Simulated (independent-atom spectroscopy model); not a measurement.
# X-ray reflectivity of AlN / MgO

Calculated: specular X-ray reflectivity by Parratt recursion with Névot-Croce roughness and Henke factors; no beam divergence or background; θ is the grazing angle of incidence, not 2θ. Photon energy 8047.8 eV; layers from the top.

| layer | density (g/cm³) | thickness (nm) | roughness of its top (nm) |
| --- | --- | --- | --- |
| AlN | 3.07 | 5.1 | 0.86 |
| MgO | 3.58 | substrate | 0.49 |

```csv
θ (°),log₁₀ R
0.1,0.00
0.15,-0.01
0.2,-0.01
0.25,-0.02
0.3,-0.88
0.35,-1.54
0.4,-2.01
0.45,-2.38
0.5,-2.65
0.55,-2.84
0.6,-2.98
0.65,-3.08
0.7,-3.18
0.75,-3.28
0.8,-3.39
0.85,-3.52
0.9,-3.66
0.95,-3.82
1,-4.00
1.05,-4.21
1.1,-4.44
1.15,-4.69
1.2,-4.99
1.25,-5.30
1.3,-5.60
1.35,-5.78
1.4,-5.80
1.45,-5.75
1.5,-5.71
1.55,-5.70
1.6,-5.72
1.65,-5.78
1.7,-5.87
1.75,-5.98
1.8,-6.13
1.85,-6.30
1.9,-6.51
1.95,-6.75
2,-7.03
2.05,-7.36
```

The reflectivity stays below one half from 0.3° on. Away from its ends the grid shows 1 minimum deeper than 0.02 in log₁₀ R, and log₁₀ R is -7.4 at 2.05°.
